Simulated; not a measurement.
MoSi2-type PaRu₂

Computed with an electronic-structure code (plane waves, PAW, 420 eV cutoff): LDA, scalar-relativistic, collinear spin, Γ-centred 12×12×12 mesh, 0.05 eV Gaussian smearing; PAW files: the program's generated set soft_2.

```cif
data_structure
_symmetry_space_group_name_H-M 'P 1'
_symmetry_Int_Tables_number 1
_cell_length_a 4.6729
_cell_length_b 4.6729
_cell_length_c 4.6729
_cell_angle_alpha 134.162
_cell_angle_beta 134.162
_cell_angle_gamma 66.836
_cell_volume 51.66
loop_
_atom_site_label
_atom_site_type_symbol
_atom_site_fract_x
_atom_site_fract_y
_atom_site_fract_z
_atom_site_occupancy
Pa1 Pa 0.00000 0.00000 0.00000 1
Ru1 Ru 0.30825 0.30825 0.00000 1
Ru2 Ru 0.69175 0.69175 0.00000 1
```

This is a trial structure made by placing the elements on a prototype's sites, so it needn't be the stable form.

Magnetic state: non-magnetic, site spin moments none.

The cell is relaxed to zero pressure at this level.

Path: Γ–X–P–N–Γ–M–S | S0–Γ | X–R | G–M, with Γ = (0.000, 0.000, 0.000), X = (0.000, 0.000, 0.500), P = (0.250, 0.250, 0.250), N = (0.000, 0.500, 0.000), M = (0.500, 0.500, -0.500), S = (0.304, 0.696, -0.304), S0 = (-0.304, 0.304, 0.304), R = (-0.109, 0.109, 0.500), G = (0.500, 0.500, -0.109) in reciprocal vectors of the calculation's cell.

Is it a metal or an insulator, and if it has a gap, where are the band edges on this path?

A metal: bands cross the Fermi level.

Levels between -6 and 2 eV from the Fermi level at the path's named points (both spins alike):
| point | below E_F (eV) | above E_F (eV) |
| --- | --- | --- |
| Γ | -4.90 -4.05 -3.19 -2.42 -2.27 -2.27 -1.91 -1.91 -0.85 -0.07 | 0.13 1.13 1.13 1.57 |
| X | -4.85 -4.16 -3.29 -3.26 -3.15 -3.10 -2.15 -0.89 -0.75 -0.69 -0.04 -0.04 | 0.96 1.20 1.20 1.71 1.95 |
| P | -3.84 -3.84 -3.76 -3.66 -3.26 -2.58 -2.58 -2.10 -0.80 -0.64 | 0.52 0.78 0.78 1.08 1.39 1.39 1.95 |
| N | -5.44 -4.44 -4.05 -3.69 -3.15 -2.18 -2.09 -1.81 -1.78 -0.77 -0.39 -0.07 | 1.49 1.64 1.99 |
| M | -5.66 -5.32 -4.71 -3.96 -3.06 -3.06 -2.94 -2.94 -2.57 -0.56 | 0.14 1.25 1.34 1.34 1.80 1.89 |
| S and S0 | -5.45 -4.49 -4.36 -4.11 -3.71 -3.57 -1.69 -1.25 -0.70 -0.49 -0.20 | 0.85 1.25 1.79 |
| R and G | -4.60 -4.09 -3.81 -3.33 -3.32 -3.22 -2.25 -1.61 -0.73 -0.52 -0.49 | 0.68 1.19 1.44 1.46 1.76 1.83 |

With 45 valence electrons in the calculation's cell and no magnetic order, the bands, two electrons each, can't all be full or empty: band theory demands a metal. (Only strong correlation, outside this picture, could make a Mott insulator of it.)

For elements this heavy, spin–orbit coupling would shift levels and gaps; it isn't included here. The starting moments died out; a magnetic state reached from other starts isn't excluded.

Cost: the run behind this (3 atoms in its input, 3 SCF iterations) took 9.2 s (wall time) on 4 threads (processor not recorded). The program was a development build.
